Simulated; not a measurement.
LiPS3 in space group C2/m (No. 12; Pearson symbol mS20) under volume change, PBE in a plane-wave PAW code, shape and atoms relaxed at each volume.

```csv
V (Å³/atom),E − E(relaxed) (meV/atom),P (GPa),gap on the k-mesh (eV)
20.194,8.2,1.56,1.74
20.860,3.2,0.87,1.75
21.526,0.7,0.37,1.76
22.191,0.0,0.00,1.77
22.857,0.5,-0.24,1.78
23.523,1.8,-0.38,1.76
24.189,3.6,-0.48,1.72
```

**Question.** What does a third-order Birch–Murnaghan fit give for V₀, B₀ and B′?

**Answer.** V₀ = 22.21 Å³/atom, B₀ = 9.8 GPa, B′ = 11.9.

The workflow started from an entry of the Crystallography Open Database (COD). Its standing as an ambient phase is unchecked. Symmetry was held in the PBE relaxation; its stability against distortions is not shown here.

Potentials: the later of the program's two PAW sets.
